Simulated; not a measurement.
According to the unnamed program at the PBE level (PAW), LaCl$_{3}$ in the hexagonal phase (P6_3/m; La on 2c, Cl on 6h) relaxes to a = 7.607 Å, c = 4.378 Å. Cl has 3 nearest neighbours from 2.96 Å (trigonal pyramidal). Its formation energy from the elements is -2.42 eV/atom, with no fitted shifts.

The Kohn–Sham gap is 3.68 eV (indirect). The valence maximum lies at M and the conduction minimum at A.

The workflow started from a Materials Project entry (that database holds measured and hypothetical structures alike); the Crystallography Open Database copy checked does not list it. Its standing as an ambient phase is unchecked. The cell was relaxed with PBE under the symmetry of its start; whether a distortion lowers the energy is not shown. The references are the lowest solids computed at this level, not always the standard phases (solids in place of the gases). Spin–orbit coupling is left out wherever it is not named.

Potentials: the later of the program's two PAW sets.
